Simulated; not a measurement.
SnTe (rock salt) was relaxed and computed twice (plane waves, PAW), once with PBE and once with r²SCAN.

```tsv
	run 1	run 2
cell	a = b = c = 6.4095 Å, α = β = γ = 90.00°	a = 6.376 Å, b = 6.376 Å, c = 6.376 Å, α = 90.00°, β = 90.00°, γ = 90.00°
gap (eV)	0.05	0.14
ΔH_f (eV/atom)	-0.29	-0.26
B₀ by P(V) fit (GPa)	40.2	43.8
```

**Question.** Which run used which functional?

**Answer.** Run 1 is PBE, run 2 is r²SCAN.

Unstable at this level: SnTe, rock salt with r²SCAN. All cells were relaxed under the symmetry of their starts (and spin orders); stability against distortions was not tested throughout. Spin–orbit coupling is left out wherever it is not named.

Potentials: the earlier of the program's two PAW sets.

The program is a plane-wave DFT code.

Formation energies count from the lowest solids of the elements computed at the same level, not from gases.
